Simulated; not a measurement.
AcO, relaxed from a wurtzite start to space group P6_3/mmc (read at 0.02 Å)

Level of theory: DFT, PBEsol, scalar-relativistic, no spin polarisation; plane waves to 600 eV with PAW datasets, 8×8×6 k-mesh, Gaussian smearing of 0.05 eV; PAW files: the program's generated set soft_2.

```cif
data_structure
_symmetry_space_group_name_H-M 'P 1'
_symmetry_Int_Tables_number 1
_cell_length_a 4.3423
_cell_length_b 4.3423
_cell_length_c 5.4507
_cell_angle_alpha 90.000
_cell_angle_beta 90.000
_cell_angle_gamma 120.000
_cell_volume 89.00
loop_
_atom_site_label
_atom_site_type_symbol
_atom_site_fract_x
_atom_site_fract_y
_atom_site_fract_z
_atom_site_occupancy
Ac1 Ac 0.66667 0.33333 0.06260 1
Ac2 Ac 0.33333 0.66667 0.56260 1
O1 O 0.66667 0.33333 0.56260 1
O2 O 0.33333 0.66667 0.06260 1
```

The start was a prototype's sites filled with these elements, not a measured cell.

The cell above was scaled in volume, and shape and atoms were relaxed at each volume within its symmetry. Energies are counted from the cell above.

Cell and atoms are those of this level's equilibrium.

```tsv
V (Å³/atom)	ΔE (meV/atom)	P (GPa)
21.36	11.2	4.2
21.81	2.7	2.0
22.25	0.0	0.0
22.70	2.6	-1.8
23.14	9.7	-3.3
```

Problem. What do the points give for the equilibrium volume, the bulk modulus and its pressure derivative (third-order Birch–Murnaghan)?

Solution. V0 = 22.25 Å³/atom, B0 = 93 GPa, B0′ = 4.9.

B0·V0 = 93.5 GPa × 22.25 Å³ = 12.98 eV/atom sets the scale: near the minimum ΔE ≈ ½ B0 V0 x², with x = V/V0 − 1, and a pressure of 0.9 GPa squeezes the volume by about 1 %. At the ends of the curve: x = −4.0 % predicts 10.3 meV/atom and the run gives 11.2; x = +4.0 % predicts 10.5 meV/atom and the run gives 9.7. The curve is steeper than the parabola on the compressed side and flatter on the expanded side: the bulk modulus rises with pressure.

These numbers lack spin–orbit coupling. The run is a metal.

Wall-clock times with 4 atoms in the input, where recorded: PBEsol fixed-volume relaxation (4 runs), 10 to 11 s each; PBEsol single point, 17 s. They ran on 4 threads (processor not recorded). Each time covers all that its run computed. The program was a development build.
